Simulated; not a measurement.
An input:

Input:
```yaml
crystal:
  lattice:
    - [0.0, 2.9893346272, 2.9893346272]
    - [2.9893346272, 0.0, 2.9893346272]
    - [2.9893346272, 2.9893346272, 0.0]
  atoms:
    - { symbol: P, position: [0.5, 0.5, 0.5] }
    - { symbol: La, position: [0.0, 0.0, 0.0] }
kpoints:
  mp_grid: { grid: [12, 12, 12] }
  band_path:
    path:
      - [[0.0, 0.0, 0.0], [0.5, 0.0, 0.5], [0.625, 0.25, 0.625]]  # Γ-X-U
      - [[0.375, 0.375, 0.75], [0.0, 0.0, 0.0], [0.5, 0.5, 0.5], [0.5, 0.25, 0.75], [0.5, 0.0, 0.5]]  # K-Γ-L-W-X
    npoints: 18
basis: { xc_grid: 2 }
hamiltonian:
  xc: pbesol
  pseudopotentials: { kind: paw }
scf:
  n_extra_bands: 8
  convergence: { dr2_threshold: 0.0000000001 }
  occupations: { method: gaussian, width: 0.05 }
checkpoint: { write: metal.run }
output:
  forces: true
  stress: true
  eigenvalues: true
  cutoff_correction: 700 eV
  dos:
    e_range: [-15.0, 12.0]
    de: 0.05
    nscf_kmesh: { grid: [18, 18, 18] }
    projected: { site_lists: { cell: [La, P] } }
```

Q: How many symmetry operations and irreducible k-points will the run report?

A: 48 operations, 72 of 1728 k-points.

Q: With a cutoff of 420 eV, how many plane waves at Γ?

A: 1037.

It took about 18 core-seconds (a rough figure) on shared server cores.

Space group Fm-3m (rock salt). The workflow started from an entry of the Crystallography Open Database (COD). Its standing as an ambient phase is unchecked. Symmetry was held in the PBEsol relaxation; of distortions, only those at the zone centre were tested. Spin–orbit coupling is left out wherever it is not named.

Potentials: the later of the program's two PAW sets.

The program is a plane-wave DFT code.
